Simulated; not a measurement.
hypothetical Te (diamond)

```yaml
crystal:
  lattice:
    - [0.00000, 3.59265, 3.59265]
    - [3.59265, 0.00000, 3.59265]
    - [3.59265, 3.59265, 0.00000]
  atoms:
    - { symbol: Te, position: [0.25000, 0.25000, 0.25000] }
    - { symbol: Te, position: [0.00000, 0.00000, 0.00000] }
```

The slice is a {100} plane (indices of the conventional cell) through the point (0.250, 0.250, 0.250) (fractional), spanned by u = [100] and v = [0 1 -1] in vectors of this cell: u (5.08 Å) and v (5.08 Å, at 90° to u). It covers one period; positions are fractions (u, v).

These are PBE (plane waves to 420 eV, PAW, scalar-relativistic) values and carry that method's errors. k mesh 11×11×11. Inside the PAW spheres the values are not all-electron values, and peaks at nuclei hang on which shells count as valence. Spin-orbit coupling is left out, though Te is heavy. Te was placed on the diamond prototype; in this space group it isn't among the measured cells at hand, so it is a hypothetical phase, unless it forms under other conditions. Te was relaxed with its symmetry unable to fall.

**Question.** Sketch the valence electron density on this plane as a map.

**Answer.** 
```
v \ u  0.00  0.10  0.20  0.30  0.40  0.50  0.60  0.70  0.80  0.90
-----  ----  ----  ----  ----  ----  ----  ----  ----  ----  ----
0.90    0.8   0.3  -0.4  -0.9  -1.2  -1.3  -1.2  -0.9  -0.4   0.3
0.80   -0.3  -0.4  -0.8  -1.2  -1.5  -1.6  -1.5  -1.2  -0.8  -0.4
0.70   -0.8  -0.9  -1.2  -1.6  -1.8  -1.9  -1.8  -1.6  -1.2  -0.9
0.60   -1.2  -1.2  -1.5  -1.8  -2.1  -2.2  -2.1  -1.8  -1.5  -1.2
0.50   -1.2  -1.3  -1.6  -1.9  -2.2  -2.4  -2.2  -1.9  -1.6  -1.3
0.40   -1.2  -1.2  -1.5  -1.8  -2.1  -2.2  -2.1  -1.8  -1.5  -1.2
0.30   -0.8  -0.9  -1.2  -1.6  -1.8  -1.9  -1.8  -1.6  -1.2  -0.9
0.20   -0.3  -0.4  -0.8  -1.2  -1.5  -1.6  -1.5  -1.2  -0.8  -0.4
0.10    0.8   0.3  -0.4  -0.9  -1.2  -1.3  -1.2  -0.9  -0.4   0.3
0.00    1.2   0.8  -0.3  -0.8  -1.2  -1.2  -1.2  -0.8  -0.3   0.8
```

Values: log₁₀ of the valence density in e/Å³. The scale is logarithmic, as a density can span decades between atoms and voids.
